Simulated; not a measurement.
The cell whose phonons are given is a generated cell of Ti2C: the first start was made by placing the elements on the sites of a structure type, and the end was not matched to a known phase here, so it may be hypothetical.

Phonons of a relaxed structure of Ti₂C by density-functional perturbation theory (low response-accuracy setting, no LO–TO term) at Γ and zone-boundary points with q components 0 or ½ of the primitive reciprocal vectors. The numbers are results of PBE (plane waves to 420 eV, PAW, scalar-relativistic), not measurements. Γ-centred k-mesh 18×18×6, Fermi–Dirac smearing 0.05 eV. The values are rounded to 5 cm⁻¹; in metals and narrow-gap cells they move by 10 % and more with mesh and smearing.

```yaml
crystal:
  lattice:
    - [3.05513, 0.00000, 0.00000]
    - [-1.52757, 2.64582, 0.00000]
    - [0.00000, 0.00000, 10.16522]
  atoms:
    - { symbol: C, position: [0.33333, 0.66667, 0.75000] }
    - { symbol: C, position: [0.66667, 0.33333, 0.25000] }
    - { symbol: Ti, position: [0.33333, 0.66667, 0.12695] }
    - { symbol: Ti, position: [0.66667, 0.33333, 0.62695] }
    - { symbol: Ti, position: [0.66667, 0.33333, 0.87305] }
    - { symbol: Ti, position: [0.33333, 0.66667, 0.37305] }
```

Space group P6₃/mmc (No. 194), AFLOW prototype AB2_hP6_194_c_f (C7, as in MoS2).

```tsv
q	wavenumbers (cm⁻¹; i marks imaginary)
Γ	10i (×2), 0 (×3), 75 (×4), 165, 330, 395, 440 (×2), 465 (×2), 470, 485
M (½, 0, 0)	105, 145, 160, 170, 195 (×2), 200 (×2), 270, 280, 330, 350, 460, 465, 495, 500, 530, 545
A (0, 0, ½)	20i (×4), 75 (×4), 110 (×2), 370 (×2), 455 (×4), 470 (×2)
L (½, 0, ½)	145 (×2), 150 (×2), 195 (×4), 280 (×2), 340 (×2), 465 (×2), 500 (×2), 540 (×2)
```

It is dynamically unstable: imaginary modes at A (0, 0, ½) (20i cm⁻¹).

Following the mode at A (0, 0, ½) (one member of a degenerate set): The pattern moves C by 0.83, Ti by 1.00 (largest amplitude of each element, relative to the largest of all) and lowers the symmetry to Cm (No. 8) in a cell of 12 atoms. On relaxation it does not go back: it reaches C2/m (No. 12) at a tolerance of 0.01 Å, Cmcm (No. 63) at 0.1 Å, 0.01 eV/atom below the parent; volume -1.2 %.

```cif
data_C8Ti16
_chemical_formula_sum 'C8 Ti16'
_space_group_name_H-M_alt 'C2/m'
_space_group_IT_number 12
_space_group_name_Hall '-C 2y'
_cell_length_a 5.32615
_cell_length_b 2.99471
_cell_length_c 20.36911
_cell_angle_alpha 90.000
_cell_angle_beta 90.002
_cell_angle_gamma 90.000
loop_
_atom_site_label
_atom_site_type_symbol
_atom_site_symmetry_multiplicity
_atom_site_Wyckoff_symbol
_atom_site_fract_x
_atom_site_fract_y
_atom_site_fract_z
_atom_site_occupancy
C1 C 4 i 0.25548 0.00000 0.62499 1
C2 C 4 i 0.25455 0.00000 0.12501 1
Ti1 Ti 4 i 0.41136 0.00000 0.31319 1
Ti2 Ti 4 i 0.08756 0.50000 0.18683 1
Ti3 Ti 4 i 0.41155 0.00000 0.43683 1
Ti4 Ti 4 i 0.08774 0.50000 0.06319 1
```
(The calculation used a cell of 12 atoms; values per cell refer to that cell.)

No spin polarisation in the result.
